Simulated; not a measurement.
**AlH: reading a single point**

```
CELL_PARAMETERS angstrom
0.00000 2.38392 2.38392
2.38392 0.00000 2.38392
2.38392 2.38392 0.00000
ATOMIC_POSITIONS crystal
H 0.00000 0.00000 0.00000
Al 0.50000 0.50000 0.50000
```

Level: r2SCAN, no spin polarisation; 500 eV; 12×12×12 Γ-centred mesh; fermi-dirac occupations (width 0.0574 eV); the program, fixed geometry.

Q: Is the cell too large or too small?

A: The pressure is -13.3 GPa (compression positive), so with the atoms held at these fractions the cell would first shrink.

Q: Is there a gap?

A: It is a metal, with about 0.54 states/eV a cell as the mean within 0.25 eV of the Fermi level, mostly Al p (50 %), Al s (31 %) and H s (16 %).

Q: Is it stable against the elements?

A: 0.74 eV an atom against the elements' usual phases (free molecules for gases, crystals otherwise, with no correction for O₂ or N₂), so at this geometry it isn't bound against them. Relaxing would lower it.

Q: Which element gives electrons and which takes them?

A: Bader charges in e: Al +0.72, H -0.72. In the mean Al gives up most and H takes most.

Origin: a known structure type with other elements, at an estimated volume, so it need not be a known compound.

The run behind this (2 atoms in its input) took 17 s on one thread (processor not recorded). The program was a development build.
